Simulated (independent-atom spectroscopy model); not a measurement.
**X-ray fluorescence of CeCu₅Sn**

Material: CeCu₅Sn, density 8.67 g/cm³ (from a DFT-relaxed cell). Calculated with the Sherman equation for a thick sample under monochromatic light: primary fluorescence only, ideal detector. Only a fixed set of main lines is modelled (Kα, Kβ; from Sc Lℓ, Lη, Lα, Lβ1-4,6,15, Lγ1-3; from Gd Mα and Mβ, which are rough), and Siegbahn partners within 80 eV are merged at their weighted mean. Lines under 1 keV or 0.3 % are left out.

Input settings:

```yaml
task: "xrf"
elements: ["Ce", "Cu", "Sn"]
counts: [1, 5, 1]
density: 8.67   # g/cm^3
photon_energy: 8.048   # keV
incidence_angle: 30   # deg
take_off_angle: 60   # deg
```

Conditions: 8.048 keV photons, incidence 30°, take-off 60° from the surface.

```
energy (keV)  assignment  relative intensity  depth (μm)
       3.045       Sn Lℓ                0.88        0.96
       3.272       Sn Lη                0.39         1.1
       3.443    Sn Lα1,2                29.1         1.2
       3.663      Sn Lβ1                16.2         1.3
       3.734    Sn Lβ3,4                 7.3         1.4
       3.905   Sn Lβ2,15                 4.2         1.5
       4.132      Sn Lγ1                 2.0         1.3
       4.289       Ce Lℓ                 3.4         1.3
       4.376    Sn Lγ2,3                 1.4         1.3
       4.730       Ce Lη                 1.5         1.4
       4.838    Ce Lα1,2               100.0         1.5
       5.263      Ce Lβ1                61.4         1.7
       5.276      Ce Lβ4                 7.2         1.7
       5.363      Ce Lβ3                11.2         1.7
       5.434      Ce Lβ6                 1.0         1.8
       5.613   Ce Lβ2,15                19.8         1.8
       6.054      Ce Lγ1                10.5         1.7
       6.335    Ce Lγ2,3                 4.3         1.7
```

The depth is the 1/e sampling depth of each line in this geometry.

No peak is listed for Cu: its lines are not excited, lie outside the range or fall under the cut.
